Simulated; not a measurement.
CaO:
```
CaO
1.0
    0.00000     2.38337     2.38337
    2.38337     0.00000     2.38337
    2.38337     2.38337     0.00000
Ca O
1 1
Direct
  0.00000   0.00000   0.00000
  0.50000   0.50000   0.50000
```

Relaxed with PBEsol.

**Question.** Decompose the optical modes at the zone centre into irreducible representations, and say which are infrared and Raman allowed.

**Answer.** Point group m-3m: Γ_opt = T1u. Infrared: T1u. Raman: none.

**Question.** Assign frequencies (DFPT, PBEsol in a plane-wave PAW code; without the LO–TO term).

**Answer.** T1u 273 cm⁻¹.

Space group Fm-3m (rock salt). Symmetry was held in the PBEsol relaxation; phonons on a q-mesh show no instability. The volume moved by -56 % from the start of the relaxation.

Potentials: the earlier of the program's two PAW sets. The files were generated under PBE; for other functionals the program regenerates the frozen cores, and for LDA and PBEsol the local potential too.
